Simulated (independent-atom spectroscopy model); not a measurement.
Calculated: angle-resolved photoelectron peak ratio of a uniform film on a substrate, with effective attenuation lengths from TPP-2M inelastic mean free paths (nominal band gaps) corrected for elastic scattering by the single-scattering albedo, Dirac-Hartree-Slater cross sections, magic-angle geometry in the dipole approximation. Angles are from the surface normal. Film CdTe (5.45 g/cm³) on Si (2.33 g/cm³), photon energy 1486.7 eV, peaks Te 3d5/2 (film) and Si 2s (substrate).

Attenuation lengths: 1.58 nm for the film peak in the film, 2.16 nm for the substrate peak in the film and 2.75 nm in the substrate.

Question: The model is R = R∞·[1 − exp(−d/(L_f cos θ))]/exp(−d/(L_s cos θ)), with L_f and L_s the lengths of the film and substrate peaks in the film, and R∞ = 2.913 the ratio of the two bulk signals. How thick is the film?

```tsv
emission angle (°)	film/substrate ratio
0	0.806
10	0.820
20	0.862
30	0.941
40	1.07
45	1.17
50	1.30
55	1.48
```

Answer: d = 0.41 nm. At normal emission 1 − exp(−d/L_f) = 0.229 and exp(−d/L_s) = 0.827, which gives R ≈ 0.806.
